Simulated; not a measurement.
Phonons of Cu$_{3}$Au (Cu3Au type) at Γ, X = (0.5, 0.0, 0.0), M = (0.5, 0.5, 0.0), R = (0.5, 0.5, 0.5).

Cu$_{3}$Au (Cu3Au type)

```xyz
4
Lattice="3.7805 0.0000 0.0000 0.0000 3.7805 0.0000 0.0000 0.0000 3.7805" Properties=species:S:1:pos:R:3 pbc="T T T"
Cu     0.0000     1.8903     1.8903
Cu     1.8903     1.8903     0.0000
Cu     1.8903     0.0000     1.8903
Au     0.0000     0.0000     0.0000
```

All values below come from PBE (plane waves to 420 eV, PAW, scalar-relativistic). Harmonic phonons by density-functional perturbation theory on a 12×12×12 k mesh, in cm⁻¹ and rounded to 5; i marks imaginary ones, q is in fractions of the reciprocal vectors of the cell shown, and the three acoustic modes at Γ are left out. Cu3Au is run without spin polarisation. Cu3Au was relaxed with its symmetry unable to fall. Spin-orbit coupling is left out, though Au is heavy.

```
q                                                           wavenumbers (cm⁻¹)
-------------------  ---------------------------------------------------------
Γ                                                 115 (×3), 165 (×3), 205 (×3)
X = (0.5, 0.0, 0.0)  75 (×2), 105 (×2), 105, 130, 165, 175 (×2), 180, 180 (×2)
M = (0.5, 0.5, 0.0)   80 (×2), 80, 100, 115, 140, 150, 165 (×2), 190 (×2), 200
R = (0.5, 0.5, 0.5)                  65 (×3), 80 (×2), 135 (×3), 170, 215 (×3)
```

The structure shows no imaginary mode at these points (lowest 65 cm⁻¹ at R = (0.5, 0.5, 0.5)); other wave vectors were not tested.

Highest mode: 215 cm⁻¹ at R = (0.5, 0.5, 0.5).
